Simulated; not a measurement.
Relaxed-ion elastic tensor of Cu3Ge in space group Pmmn (No. 59; Cu on 2b, Cu on 4e, Ge on 2a) in GPa (Voigt order), plane-wave PAW PBEsol; density 8.95 g/cm³, 12.22 Å³ per atom.

```
 231   113   113   0.0   0.0   0.0
 113   210   115   0.0   0.0   0.0
 113   115   212   0.0   0.0   0.0
 0.0   0.0   0.0  51.6   0.0   0.0
 0.0   0.0   0.0   0.0  50.1   0.0
 0.0   0.0   0.0   0.0   0.0  57.2
```

**Question.** Is the crystal mechanically stable?

**Answer.** Yes: the smallest eigenvalue of C is 50.1 GPa.

**Question.** Work out the Voigt, Reuss and Hill averages.

**Answer.** K_V = 148, K_R = 148, K_H = 148; G_V = 52.6, G_R = 52.3, G_H = 52.4 GPa.

**Question.** Give Young's modulus, Poisson's ratio, Pugh's ratio and the universal anisotropy index.

**Answer.** E = 9KG/(3K + G) = 141 GPa; ν = 0.34; K/G = 2.83 (ductile by the Pugh limit of 1.75); A_U = 5G_V/G_R + K_V/K_R − 6 = 0.03.

**Question.** Estimate the sound speeds and the Debye temperature.

**Answer.** v_l = √((K + 4G/3)/ρ) = 4940 m/s, v_t = √(G/ρ) = 2420 m/s, mean 2720 m/s; Θ = (h/k)(3n/4πV)^(1/3) v_m = 352 K.

**Question.** How much does each axis shrink under pressure?

**Answer.** Linear compressibilities β_i = Σ_j S_ij (j = 1 to 3): x 2.0, y 2.4, z 2.3 per TPa.

The first step of the workflow began from a Materials Project structure, measured or hypothetical; the Crystallography Open Database copy checked does not list it. Its standing as an ambient phase is unchecked. The cell was relaxed with PBEsol under the symmetry of its start; its stability against distortions is not shown here. The run is not spin-polarised. As this level gives no gap, shear constants depend on the k-mesh and smearing (Fermi–Dirac, 0.1 eV here).

Potentials: the earlier of the program's two PAW sets. The files were generated under PBE; for other functionals the program regenerates the frozen cores, and for LDA and PBEsol the local potential too.
